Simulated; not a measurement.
## Calculated with an electronic-structure code: MnGaP, settings compared

The command:

```bash
dft run input.yaml --threads 1 --pin off --max-ram 2560MiB --backend cpu --events-out ev --progress --plain --runs-dir out
```

Input:

```yaml
crystal:
  lattice:
    - [3.8126, 0.0, 0.0]
    - [0.0, 3.8126, 0.0]
    - [0.0, 0.0, 6.857315]
  atoms:
    - { symbol: Ga, position: [0.0, 0.5, 0.644] }
    - { symbol: Ga, position: [0.5, 0.0, 0.356] }
    - { symbol: P, position: [0.0, 0.5, 0.182] }
    - { symbol: P, position: [0.5, 0.0, 0.818] }
    - { symbol: Mn, position: [0.0, 0.0, 0.0] }
    - { symbol: Mn, position: [0.5, 0.5, 0.0] }
  symmetry: { tolerance: 0.0003 }
kpoints:
  mp_grid: { grid: [5, 5, 3], shift: [0, 0, 0] }
magnetization:
  spin_polarized: false
scf:
  occupations: { method: fermi_dirac }
hamiltonian:
  pseudopotentials: { kind: paw }
  xc: pbe
basis:
  ecutwfc: 420
output:
  forces: true
  stress: true
  eigenvalues: true
```

Origin of the cell: a known structure type with other elements, at an estimated volume, so it need not be a known compound.

The smearing width isn't typed, so it takes its default of 0.1 eV.

Output of this run (shortened):

```
SCF iter   1: F=—  HF=-16875.550939 eV  Δρ=8.52e-3  dr2=1.99e-2
SCF iter   2: F=—  HF=-16875.547375 eV  Δρ=3.35e-3  dr2=5.05e-3
SCF iter   3: F=—  HF=-16875.547250 eV  Δρ=1.19e-3  dr2=1.26e-3
SCF iter   4: F=—  HF=-16875.547188 eV  Δρ=2.28e-4  dr2=1.76e-4
SCF iter   5: F=—  HF=-16875.547170 eV  Δρ=7.63e-5  dr2=1.39e-5
SCF iter   6: F=—  HF=-16875.547182 eV  Δρ=3.33e-5  dr2=1.13e-6
SCF iter   7: F=—  HF=-16875.547182 eV  Δρ=1.85e-5  dr2=3.07e-7
SCF iter   8: F=-16875.547182 eV  HF=-16875.547182 eV  Δρ=6.51e-6  dr2=4.62e-8
SCF 1 converged in 8 iterations: F = -16875.547182 eV  dr2 = 4.62e-8
SCF converged after 8 iterations
Free energy (F): -16875.547182 eV
Harris-Foulkes:  -16875.547182 eV  (|F-HF|=6.06e-9)
Internal energy: -16875.282281 eV  (E = F + TS)
E sigma→0 (E₀):  -16875.414732 eV
Entropy (-TS):   -0.264901 eV (-44.150 meV/atom)
Fermi energy:    10.723422 eV
--- Per-component energies (eV) ---
  E_band       = -590.188618
  E_kinetic    = 989.691627
  E_local      = -9262.783162  (includes V_loc(G=0)·N_el)
  E_nonlocal   = 1389.184491
  E_hartree    = 4122.436695
  E_xc         = -492.350128
  E_vxc        = -532.911364  (∫ρ·V_xc dr)
  E_paw        = -7705.752459  (= ΣΔE_a)
  E_vpaw       = -1418.240646  (= ΣTr[D̂ρ^β])
  E_aug_tail   = -0.000285  (compensation charges beyond the density's cutoff)
  E_ewald      = -5915.709060
  E_smearing   = -0.264901  (= −TS)
  Σ components = -16875.547182   (vs F -16875.547182, Δ=0.00e0)
--- Forces (eV/Å), atoms counted from 1 ---
  atom   1  Ga     0.000000     0.000000     0.193504
  atom   2  Ga     0.000000     0.000000    -0.193504
  atom   3  P      0.000000     0.000000    -0.906994
  atom   4  P      0.000000     0.000000     0.906994
  atom   5  Mn     0.000000     0.000000    -0.000000
  atom   6  Mn     0.000000     0.000000     0.000000
  max |Σ_I F_I| component: 0.00e0 eV/Å
--- Stress (GPa, compression-positive) ---
       -2.609823       0.000000       0.000000
        0.000000      -2.609823       0.000000
        0.000000       0.000000      -4.218200
  P = ⅓ Tr σ = -3.1459 GPa (-31.459 kbar)
```

The same input was run again with these changes:

1. `crystal.symmetry` { tolerance: 0.0003 } → { detect: false }
2. `basis.ecutwfc` 420 → "250 eV"; `scf.mixing.preconditioner` default → kerker_dos
3. `scf.algorithm` default → density_mixing; `scf.convergence.dr2_threshold` default → 1.0e-09; `hamiltonian.dispersion` default → d4
4. `kpoints.mp_grid.kspacing` default → 0.3; `scf.max_iter` default → 80

```
 run            end  SCF iterations  P (GPa)  max force component (eV/Å)  moment (μB)  ΔE(σ→0) (meV/atom)
base      converged               8    -3.15                       0.907            –                   0
   1      converged               8    -3.15                       0.907            –                0.00
   2      converged              14    -1.93                       0.808            –              929.14
   3      converged              10    -6.67                       0.957            –                   –
   4  input refused               0        –                           –            –                   –
```

Energies are compared only where functional, datasets, charge and starting cell are the same.

Not properties of the system: run 2 (too coarse or loose: `basis.ecutwfc` = "250 eV").

Caveats of the base run: no spin polarisation, so a magnetic state may lie lower; the k mesh is coarse if the cell is a metal.

Run 2: the cutoff lies below the datasets' advice.

The base run took 3.6 s on 1 thread of Arm Neoverse V1, with other jobs on the host, peak memory 0.37 GiB, from the program's own first density.
